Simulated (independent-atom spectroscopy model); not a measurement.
# X-ray reflectivity of MoSe₂ / ZnSe / SrTiO₃

Model calculation of the specular X-ray reflectivity by Parratt recursion with Névot-Croce roughness and Henke factors; no beam divergence or background; θ is the grazing angle of incidence, not 2θ. Photon energy 8047.8 eV; layers from the top.

```
 layer  density (g/cm³)  thickness (nm)  roughness of its top (nm)
 MoSe₂             6.68            2.19                       0.41
  ZnSe             4.79            1.72                       0.11
SrTiO₃             5.12       substrate                       0.57
```

(θ (°), log₁₀ R): (0.100, -0.01), (0.150, -0.02), (0.200, -0.03), (0.250, -0.05), (0.300, -0.12), (0.350, -0.84), (0.400, -1.27), (0.450, -1.57), (0.500, -1.79), (0.550, -1.96), (0.600, -2.11), (0.650, -2.23), (0.700, -2.33), (0.750, -2.43), (0.800, -2.51), (0.850, -2.60), (0.900, -2.68), (0.950, -2.76), (1.000, -2.85), (1.050, -2.94), (1.100, -3.03), (1.150, -3.12), (1.200, -3.22), (1.250, -3.32), (1.300, -3.43), (1.350, -3.54), (1.400, -3.66), (1.450, -3.78), (1.500, -3.91), (1.550, -4.05), (1.600, -4.19), (1.650, -4.34), (1.700, -4.50), (1.750, -4.66), (1.800, -4.83), (1.850, -5.01), (1.900, -5.18), (1.950, -5.34), (2.000, -5.47), (2.050, -5.56), (2.100, -5.61), (2.150, -5.61), (2.200, -5.59), (2.250, -5.56), (2.300, -5.53), (2.350, -5.50), (2.400, -5.47), (2.450, -5.45), (2.500, -5.44), (2.550, -5.43), (2.600, -5.43), (2.650, -5.43), (2.700, -5.44), (2.750, -5.45), (2.800, -5.47), (2.850, -5.50), (2.900, -5.53), (2.950, -5.57), (3.000, -5.61), (3.050, -5.65)

The reflectivity stays below one half from 0.35° on. Away from its ends the grid shows 1 minimum deeper than 0.02 in log₁₀ R, and log₁₀ R is -5.7 at 3.05°.
